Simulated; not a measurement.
GaN:
```cif
data_GaN
_chemical_formula_sum 'N1 Ga1'
_space_group_name_H-M_alt 'P 1'
_space_group_IT_number 1
_cell_length_a 2.98353
_cell_length_b 2.98353
_cell_length_c 2.98353
_cell_angle_alpha 60.000
_cell_angle_beta 60.000
_cell_angle_gamma 60.000
loop_
_space_group_symop_operation_xyz
  'x, y, z'
loop_
_atom_site_label
_atom_site_type_symbol
_atom_site_fract_x
_atom_site_fract_y
_atom_site_fract_z
_atom_site_occupancy
N1 N 0.00000 0.00000 0.00000 1
Ga1 Ga 0.50000 0.50000 0.50000 1
```

Relaxed with PBEsol.

**Question.** Decompose the optical modes at the zone centre into irreducible representations, and say which are infrared and Raman allowed.

**Answer.** Point group m-3m: Γ_opt = T1u. Infrared: T1u. Raman: none.

**Question.** Assign frequencies (DFPT, PBEsol (plane waves, PAW); without the LO–TO term).

**Answer.** T1u 247 cm⁻¹.

Space group Fm-3m (rock salt). This is a known high-pressure phase of the composition, computed here at zero pressure and temperature. Symmetry was held in the PBEsol relaxation; phonons on a q-mesh show no instability.

Potentials: the later of the program's two PAW sets.
